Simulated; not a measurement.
# Relaxation of LaSF, step by step

The computed numbers are results of PBEsol, scalar-relativistic (no spin polarisation) in a plane-wave PAW code at 420 eV, 8×8×4 k-mesh, Gaussian smearing of 0.05 eV. The datasets are the program's generated set soft_2.

The chain of runs began from a cell as deposited in COD, expanded in volume.

```yaml
crystal:
  lattice:
    - [4.0680881536, 0.0, 0.0]
    - [0.0, 4.0680881536, 0.0]
    - [0.0, 0.0, 7.0185043823]
  atoms:
    - { symbol: La, position: [0.5, 0.0, 0.2305] }
    - { symbol: La, position: [0.0, 0.5, 0.7695] }
    - { symbol: S, position: [0.5, 0.0, 0.648] }
    - { symbol: S, position: [0.0, 0.5, 0.352] }
    - { symbol: F, position: [0.0, 0.0, 0.0] }
    - { symbol: F, position: [0.5, 0.5, 0.0] }
basis:
  ecutwfc: 420
  ecutrho_ratio: 4
kpoints:
  mp_grid: { grid: [8, 8, 4] }
hamiltonian:
  xc: pbesol
scf:
  occupations: { method: gaussian, width: 0.05 }
output:
  forces: true
  stress: true
  eigenvalues: true
relax:
  f_tol: 0.01
  max_steps: 60
  cell: { stress_tol: 0.04 }
```

Launched as:
```sh
dft run input.yaml --threads 4 --pin off --max-ram 8192MiB --backend cpu --events-out ev --progress --plain --runs-dir out
```

Positions (Å) and forces (eV/Å) at the first step:

```xyz
6
Lattice="4.068 0.000 0.000 0.000 4.068 0.000 0.000 0.000 7.019" Properties=species:S:1:pos:R:3:forces:R:3 pbc="T T T"
La    2.034    0.000    1.618    0.000    0.000   -0.022
La    0.000    2.034    5.401    0.000    0.000    0.022
S     2.034    0.000    4.548    0.000    0.000    0.104
S     0.000    2.034    2.471    0.000    0.000   -0.104
F     0.000    0.000    0.000    0.000    0.000    0.000
F     2.034    2.034    0.000    0.000    0.000    0.000
```

**Question.** Where does the relaxation end?

**Answer.** After 7 further evaluations the energy is 13.5 meV/atom lower and the largest force component 0.001 eV/Å; space group P4/nmm.
```xyz
6
Lattice="4.004 0.000 0.000 0.000 4.004 0.000 0.000 0.000 6.902" Properties=species:S:1:pos:R:3 pbc="T T T"
La    2.002    0.000    1.590
La    0.000    2.002    5.312
S     2.002    0.000    4.486
S     0.000    2.002    2.415
F     0.000    0.000    0.000
F     2.002    2.002    0.000
```

The course:

```csv
step,E − E(end) (meV/atom),largest force component (eV/Å),P (GPa),a (Å),b (Å),c (Å),accepted
1,13.50,0.104,-4.43,4.068,4.068,7.019,yes
2,30.42,0.253,8.47,3.905,3.905,6.768,no
3,-0.62,0.026,-0.51,4.013,4.013,6.915,yes
4,-0.93,0.013,0.03,4.006,4.006,6.900,yes
5,-0.93,0.007,0.01,4.005,4.005,6.906,yes
6,0.01,0.007,-0.11,4.005,4.005,6.906,yes
7,-0.02,0.001,0.00,4.004,4.004,6.902,yes
8,0.00,0.001,0.00,4.004,4.004,6.902,yes
```

Late in the path the plane-wave basis is renewed for the changed cell, which shifts energy and pressure at the same geometry (Pulay error), so rows before the renewal hold an offset.

Step 5 in full:

```xyz
6
Lattice="4.005 0.000 0.000 0.000 4.005 0.000 0.000 0.000 6.906" Properties=species:S:1:pos:R:3:forces:R:3 pbc="T T T"
La    2.002    0.000    1.591    0.000    0.000   -0.007
La    0.000    2.002    5.315    0.000    0.000    0.007
S     2.002    0.000    4.489    0.000    0.000    0.004
S     0.000    2.002    2.418    0.000    0.000   -0.004
F     0.000    0.000    0.000    0.000    0.000    0.000
F     2.002    2.002    0.000    0.000    0.000    0.000
```

Run time: 27 s on 4 threads of Arm Neoverse V1 (shared host), peak memory 0.54 GiB.

 Spin–orbit coupling, which matters for such heavy elements, is left out.
